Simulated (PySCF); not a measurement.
A molecule has these computed properties:

| Quantity | Value |
|---|---|
| dipole moment (PBE/def2-TZVP, PySCF; gas phase, geometry PBE0-D3(BJ)/def2-SVP) | 5.69 D |
| mean static polarisability (PBE/def2-TZVP, PySCF; gas phase, geometry PBE0-D3(BJ)/def2-SVP) | 59.7 bohr³ |
| highest occupied level (PBE/def2-TZVP, PySCF; gas phase, geometry PBE0-D3(BJ)/def2-SVP) | -6.28 eV |
| dipole moment (B3LYP/def2-TZVP, PySCF; gas phase, geometry PBE0-D3(BJ)/def2-SVP) | 5.82 D |
| orbital gap (B3LYP/def2-TZVP, PySCF; gas phase, geometry PBE0-D3(BJ)/def2-SVP) | 6.63 eV |
| mean static polarisability (B3LYP/def2-TZVP, PySCF; gas phase, geometry PBE0-D3(BJ)/def2-SVP) | 57.4 bohr³ |
| highest occupied level (B3LYP/def2-TZVP, PySCF; gas phase, geometry PBE0-D3(BJ)/def2-SVP) | -7.36 eV |
| orbital gap (PBE/def2-TZVP, PySCF; gas phase, geometry PBE0-D3(BJ)/def2-SVP) | 4.99 eV |

Task: To which candidate do these values belong?
(A) C6H6O (SMILES C=C1C=CCC1=O)
(B) CH6AlClO (SMILES CO.[AlH2][Cl])
(C) C5H4F2O (SMILES C=C=COC=C(F)F)
(D) C7H8O (SMILES COc1ccccc1)

Result: B, CH6AlClO (SMILES CO.[AlH2][Cl]). The others differ: C7H8O (SMILES COc1ccccc1) has orbital gap 4.23 eV (PBE/def2-TZVP, PySCF; gas phase, geometry r2SCAN-D4/def2-SVP) and highest occupied level -5.35 eV (PBE/def2-TZVP, PySCF; gas phase, geometry r2SCAN-D4/def2-SVP); C6H6O (SMILES C=C1C=CCC1=O) has dipole moment 2.85 D (PBE/def2-TZVP, PySCF; gas phase, geometry PBE-D3(BJ)/def2-SVP) and orbital gap 2.87 eV (PBE/def2-TZVP, PySCF; gas phase, geometry PBE-D3(BJ)/def2-SVP); C5H4F2O (SMILES C=C=COC=C(F)F) has orbital gap 3.76 eV (PBE/def2-TZVP, PySCF) and highest occupied level -5.32 eV (PBE/def2-TZVP, PySCF).
